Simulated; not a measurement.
A starting guess for ReW:

```
CELL_PARAMETERS angstrom
      3.26680     0.00000     0.00000
      0.00000     3.26680     0.00000
      0.00000     0.00000     3.26680
ATOMIC_POSITIONS crystal
  W  0.00000 0.00000 0.00000
  Re 0.50000 0.50000 0.50000
```

**Question.** What pressure does the unnamed program at the PBEsol level (PAW) find here?

**Answer.** -36.3 GPa.

**Question.** Cell and atoms are relaxed under the start's symmetry. What changes?

**Answer.** The volume shrinks by 13.0 % and the energy changes by -292 meV/atom; space group Pm-3m. Structure at the end of this first relaxation, on a coarse k-mesh:
```
CELL_PARAMETERS angstrom
      3.11852     0.00000     0.00000
      0.00000     3.11852     0.00000
      0.00000     0.00000     3.11852
ATOMIC_POSITIONS crystal
  W  0.00000 0.00000 0.00000
  Re 0.50000 0.50000 0.50000
```

A made-up cell: these elements were put on the sites of a structure type; neither database checked (COD, Materials Project) lists it. Whether it is the stable phase at ambient conditions was not checked. The cell was relaxed with PBEsol under the symmetry of its start; its stability against distortions is not shown here. The run is not spin-polarised. Scalar-relativistic: spin–orbit coupling is off unless named, which matters more the heavier the elements.

Potentials: the earlier of the program's two PAW sets. The files were generated under PBE; for other functionals the program regenerates the frozen cores, and for LDA and PBEsol the local potential too.
